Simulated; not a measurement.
Here is the system:

HfCo7:
```xyz
8
Lattice="5.0548 0.0000 0.0000 0.0000 5.0548 0.0000 0.0000 0.0000 3.5023" Properties=species:S:1:pos:R:3 pbc="T T T"
Hf     2.5274     2.5274     1.7512
Co     0.0000     0.0000     1.7512
Co     1.1627     1.1627     0.0000
Co     3.8921     3.8921     0.0000
Co     3.8921     1.1627     0.0000
Co     1.1627     3.8921     0.0000
Co     0.0000     2.5274     1.7512
Co     2.5274     0.0000     1.7512
```

This is the r²SCAN-relaxed structure.

All from DFT-r²SCAN with PAW potentials, unless another level is named. Estimate the density of states at the Fermi level.

1.8 states/eV per atom (mean over ±0.08 eV).

Next, the formation energy from the elements (no fitted shifts)?

0.32 eV/atom.

Space group P4/mmm. The first step of the workflow began from a Materials Project structure, measured or hypothetical; the Crystallography Open Database copy checked does not list it. Its standing as an ambient phase is unchecked. The cell was relaxed with r²SCAN under the symmetry of its start; its stability against distortions is not shown here. No spin polarisation was allowed. Its formation energy is positive at this level, so the cell may be metastable or incomplete. The references are the lowest solids computed at this level, not always the standard phases. Spin–orbit coupling is left out wherever it is not named.

Potentials: the later of the program's two PAW sets.
